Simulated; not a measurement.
## BeRh from its elements: all-electron against pseudopotential results

```
Be Rh
1.0
     2.73065    0.00000    0.00000
     0.00000    2.73065    0.00000
     0.00000    0.00000    2.73065
Be Rh
1 1
Direct
  0.00000 0.00000 0.00000
  0.50000 0.50000 0.50000
```

The cell comes from a relaxation on PAW files under the same functional, begun from a database entry that needn't be the ground state.

Level of theory: DFT with LDA, scalar-relativistic, in the program; a Γ-centred 15×15×15 k mesh, Fermi–Dirac smearing of 0.05 eV, no spin polarisation. LAPW: all electrons, basis error target 0.5 meV/atom; PAW: frozen-core files, cutoff 420 eV; norm-conserving: pseudopotentials, cutoff 1197 eV.

The elements are taken as Be hcp, Rh fcc, each relaxed on PAW files under the same functional and computed by the same method as the compound; zero-point and thermal terms are left out.

The PAW files were made under PBE. The norm-conserving files are those that the library serves for this functional.

(1) What is the formation energy by LAPW, and how far do the other methods lie from it?

(2) Give the LAPW value for one formula unit in kJ/mol.

Results:

(1) -0.616 eV/atom; PAW -0.7 meV/atom; norm-conserving -3.3 meV/atom. The compound is bound against these elements; other compounds of the system weren't compared.

(2) -0.616 eV/atom × 2 atoms × 96.485 kJ/(mol·eV) = -118.9 kJ/mol, at zero temperature and without zero-point motion.

Cost: 3 timed runs behind this (inputs of 2 atoms) needed 1.4 to 6.3 s of wall time each, on one thread of AMD EPYC 9R45 (Zen 5). Launch command: `dft run input.yaml --threads 1 --pin off --max-ram 2048MiB --backend cpu --events-out ev --progress --plain --runs-dir out`. The hosts were shared, so the times are rough. The program was a development build.
